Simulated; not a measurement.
One stationary structure of TiOs. Calculation: PBEsol (plane waves to 420 eV, PAW, scalar-relativistic).

```xyz
2
Lattice="3.0615 0.0000 0.0000 0.0000 3.0615 0.0000 0.0000 0.0000 3.0615" Properties=species:S:1:pos:R:3 pbc="T T T"
Os     0.0000     0.0000     0.0000
Ti     1.5307     1.5307     1.5307
```

Problem. Determine the symmetry and give the standard cell with its independent sites.

Solution. Space group Pm-3m (No. 221); a = b = c = 3.0615 Å, α = β = γ = 90.00°

```json
[
 {"atom": "Os", "site": "1a", "symmetry": "m-3m", "x": "0.0000", "y": "0.0000", "z": "0.0000"},
 {"atom": "Ti", "site": "1b", "symmetry": "m-3m", "x": "0.5000", "y": "0.5000", "z": "0.5000"}
]
```

This is the CsCl type.

Problem. Give the shortest distances between elements (the closest pairs, up to four, under 3.6 Å).

Solution. Os–Ti 2.65 Å; Ti–Ti 3.06 Å; Os–Os 3.06 Å.

The volume per atom is 14.35 Å³ and the band gap is zero (metallic). The density of states at the Fermi level is about 0.26 states/eV/atom (0.05 eV Fermi–Dirac broadening, 15×15×15 k-mesh).

No spin polarisation in the result.

The run could not lose the symmetry of its start.
